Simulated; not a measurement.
YN (rock salt), relaxed with HSE06 (plane waves, PAW): a = b = c = 4.882 Å, α = β = γ = 90.00°.

| Quantity | Value |
|---|---|
| gap (eV) | 1.08 |
| B₀ by P(V) fit (GPa) | 172 |

Problem. The same phase is relaxed and computed with r²SCAN in the same code. What are the cell and these values now?

Solution. a = b = c = 4.8958 Å, α = β = γ = 90.00°.

- gap (eV) = 0.58
- B₀ by P(V) fit (GPa) = 169

All cells were relaxed under the symmetry of their starts (and spin orders); stability against distortions was not tested throughout. Rows with no word on spin ran without spin polarisation. Scalar-relativistic: spin–orbit coupling is off unless named, which matters more the heavier the elements.

Potentials: the later of the program's two PAW sets.

The program is a plane-wave DFT code.
